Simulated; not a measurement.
In the unnamed program at the HSE06 level (PAW), Al2ZnTe4 in the tetragonal phase (I-4; Al on 2d, Al on 2b, Zn on 2a, Te on 8g) relaxes to a = 6.049 Å, c = 11.880 Å. Al on 2d has 4 nearest neighbours from 2.63 Å (tetrahedral); Al on 2b has 4 nearest neighbours from 2.63 Å (tetrahedral); Zn has 4 nearest neighbours from 2.68 Å (tetrahedral); Te has 3 nearest neighbours from 2.63 Å (trigonal pyramidal).

It is gapped at this level: 2.53 eV (smallest direct gap 2.54 eV). The valence maximum lies at Γ and the conduction minimum at X (2 equivalent valleys).

The first step of the workflow began from a Materials Project structure, measured or hypothetical; the Crystallography Open Database files this formula in space group No. 82, but the cells were not matched. Whether it is the stable phase at ambient conditions was not checked. The HSE06 relaxation kept the symmetry of its start; whether a distortion lowers the energy is not shown. The hybrid was solved on a coarse mesh, the path and, where they were found, the r²SCAN edge points; its band edges are the extreme levels among these. Spin–orbit coupling is left out wherever it is not named.

Potentials: the later of the program's two PAW sets.
